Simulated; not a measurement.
A starting guess for LiNbO3:

```xyz
10
Lattice="2.5740 1.4861 4.6210 -2.5740 1.4861 4.6210 0.0000 -2.9722 4.6210" Properties=species:S:1:pos:R:3 pbc="T T T"
Li     0.0000     0.0000     9.9730
Li     0.0000     0.0000     3.0415
Nb     0.0000     0.0000     0.0139
Nb     0.0000     0.0000     6.9454
O     -0.6383     1.4430     8.3756
O      1.5688    -0.1687     8.3756
O     -0.9305    -1.2743     8.3756
O     -1.6435     0.2118     6.0651
O      0.6383    -1.5292     6.0651
O      1.0052     1.3174     6.0651
```

Q: What pressure and largest force component does PBE (plane waves, PAW) find here?

A: 4.9 GPa and 0.22 eV/Å.

Q: Cell and atoms are relaxed under the start's symmetry. What changes?

A: The volume grows by 2.8 % and the energy changes by -4 meV/atom; space group R3c. Structure at the end of this first relaxation, on a 6×6×6 k-mesh:
```xyz
10
Lattice="2.5949 1.4981 4.6722 -2.5949 1.4981 4.6722 0.0000 -2.9963 4.6722" Properties=species:S:1:pos:R:3 pbc="T T T"
Li     0.0000     0.0000    10.0825
Li     0.0000     0.0000     3.0742
Nb     0.0000     0.0000     0.0061
Nb     0.0000     0.0000     7.0144
O     -0.6427     1.4588     8.4714
O      1.5847    -0.1728     8.4714
O     -0.9420    -1.2860     8.4714
O     -1.6529     0.2121     6.1353
O      0.6427    -1.5375     6.1353
O      1.0101     1.3254     6.1353
```

The cell was relaxed with PBE under the symmetry of its start. No spin polarisation was allowed.

Potentials: the earlier of the program's two PAW sets.
